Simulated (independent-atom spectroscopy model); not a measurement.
Calculated core-loss signals from Born partial cross sections, each subshell integrated from its own tabulated edge; fine structure, white lines and giant resonances are missing. Listed are K, p, d and f edges from 35 to 3200 eV; where a pair is split by more than 0.35 of the window only the lower edge is given, and overlap of windows is ignored. Conditions: 300 keV beam, collection semi-angle 20 mrad, window 100 eV.

Q: Which composition gives this spectrum?

```
edge (eV)  relative intensity
       55               100.0
      202                49.4
      361                 6.2
      532                 5.1
     2371                0.18
```

In this model the signal per atom, relative to the largest, is 1.00 for the peak at 55, 0.494 for the peak at 202, 0.0257 for the peak at 532.

A. LiNbO₂
B. Li₅NbO₅
C. Li₇NbO₆
D. LiNb₂O₄

A: A. Assignments: 55 Li K, 202 Nb M4,5, 361 Nb M2,3, 532 O K, 2371 Nb L3. Intensity over signal per atom gives Li 100.0/1.00 ≈ 100, Nb 49.4/0.494 ≈ 100, O 5.1/0.0257 ≈ 200, in the ratio 1 : 1 : 2.
